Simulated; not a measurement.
# Computed energy against volume: hypothetical TaAs (CsCl type)

hypothetical TaAs (CsCl type), conventional cell a = 3.215 Å, b = 3.215 Å, c = 3.215 Å, α = 90.00°, β = 90.00°, γ = 90.00°. The calculation uses the primitive cell of 2 atoms, to which meshes and values per cell refer.

This relaxed cell (volume V₀) is scaled evenly in all directions, its shape held. Symmetry pins the atoms to their sites.

Computed with PBE (plane waves to 420 eV, PAW, scalar-relativistic). k mesh 14×14×14 (Γ-centred), Fermi-Dirac smearing 0.05 eV. The energy includes the smearing's −TS. Stress and pressure are positive under compression. Spin-orbit coupling is left out, though Ta is heavy. TaAs is run without spin polarisation. TaAs was placed on the CsCl prototype; in this space group it isn't among the measured cells at hand, so it is a hypothetical phase, unless it forms under other conditions. TaAs was relaxed with its symmetry unable to fall. The zero of ΔE is the relaxed starting cell.

```
V (Å³/atom)  ΔE (kJ/mol of atoms)  P (GPa)
-----------  --------------------  -------
15.612                        3.6     12.7
15.861                        2.0      9.1
16.110                        0.8      5.8
16.359                        0.2      2.8
16.608                        0.0      0.0
16.857                        0.2     -2.6
17.106                        0.8     -5.0
17.355                        1.7     -7.2
17.605                        2.9     -9.2
```

What the scan shows:

```
Quantity                                                  Result
-------------------------------------------------  -------------
Pressure at the smallest volume                         12.7 GPa
Energy cost of the largest compression               37 meV/atom
Energy cost of the largest expansion                 30 meV/atom
Bulk modulus B₀ (third-order Birch-Murnaghan fit)        179 GPa
Pressure derivative B₀′ (fit)                                4.4
Equilibrium volume of the fit                      16.61 Å³/atom
Pressure for 5 % compression (fit)                      10.3 GPa
```

(A scan under strain: stresses follow from slopes of the energy per volume, elastic moduli from its curvatures.)
